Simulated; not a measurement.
Cs2NaMoF6 in space group Fm-3m (No. 225; Cs on 8c, Na on 4b, Mo on 4a, F on 24e) at seven volumes, PBEsol in a plane-wave PAW code, atoms relaxed in a fixed cubic cell at each. One row is withheld.

| V (Å³/atom) | P (GPa) | gap on the k-mesh (eV) |
|---|---|---|
| 15.496 | ? | ? |
| 16.007 | 2.96 | 1.85 |
| 16.518 | 1.33 | 1.87 |
| 17.029 | 0.00 | 1.90 |
| 17.540 | -1.07 | 1.92 |
| 18.050 | -1.94 | 1.94 |
| 18.561 | -2.65 | 1.95 |

Fit the shown pressures and predict the withheld one.

Third-order Birch–Murnaghan: P = (3/2)B₀(x^(7/2) − x^(5/2))[1 + (3/4)(B′ − 4)(x − 1)] with x = (V₀/V)^(2/3). Least squares on the six rows gives V₀ = 17.031 Å³/atom, B₀ = 39.74 GPa, B′ = 5.92. At V = 15.496, x = 1.0650 and P = 4.96 GPa. The run itself gave 4.96 GPa.

Do the same for the gap.

A parabola in y = ln(V/V₀) gives E_g = 1.90 + (0.7)y + (-1)y² eV; at y = -0.0945 that is 1.82 eV. The run gave 1.82 eV.

The workflow started from a Materials Project entry (that database holds measured and hypothetical structures alike); the Crystallography Open Database copy checked does not list it. Whether it is the stable phase at ambient conditions was not checked. Symmetry was held in the PBEsol relaxation; its stability against distortions is not shown here. The final state is ferromagnetic, chosen from 3 collinear starts compared on coarse meshes (ties went to the first, and starts can fall back to one state), not a proven ground state. No Hubbard U is applied. Spin–orbit coupling is left out wherever it is not named.

Potentials: the later of the program's two PAW sets.
